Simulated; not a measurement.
CaCl$_{2}$ (rutile, P4_2/mnm) at seven volumes, plane-wave PAW PBE, shape and atoms relaxed at each. One row is withheld.

| V (Å³/atom) | P (GPa) | gap on the k-mesh (eV) |
|---|---|---|
| 26.531 | 3.72 | 5.36 |
| 27.406 | 2.26 | 5.35 |
| 28.280 | ? | ? |
| 29.155 | 0.00 | 5.33 |
| 30.030 | -0.87 | 5.31 |
| 30.904 | -1.58 | 5.30 |
| 31.779 | -2.16 | 5.21 |

Question: Fit the shown pressures and predict the withheld one.

Answer: P = (3/2)B₀(x^(7/2) − x^(5/2))[1 + (3/4)(B′ − 4)(x − 1)] with x = (V₀/V)^(2/3). Least squares on the six rows gives V₀ = 29.151 Å³/atom, B₀ = 31.2 GPa, B′ = 5.03. At V = 28.280, x = 1.0204 and P = 1.02 GPa. The run itself gave 1.03 GPa.

Question: Do the same for the gap.

Answer: A parabola in y = ln(V/V₀) gives E_g = 5.34 + (-0.7)y + (-6)y² eV; at y = -0.0303 that is 5.35 eV. The run gave 5.34 eV. The gap drops abruptly from 5.30 to 5.21 eV at the largest volume, which a parabola cannot follow. That row dominates the fitted curvature, so the coefficients should not be read as the gap's smooth response to volume.

The first step of the workflow began from a Materials Project structure, measured or hypothetical; the Crystallography Open Database copy checked does not list it. COD files the formula under space group No. 58, so this cell is another polymorph or a model. Whether it is the stable phase at ambient conditions was not checked. Symmetry was held in the PBE relaxation; its stability against distortions is not shown here.

Potentials: the later of the program's two PAW sets.
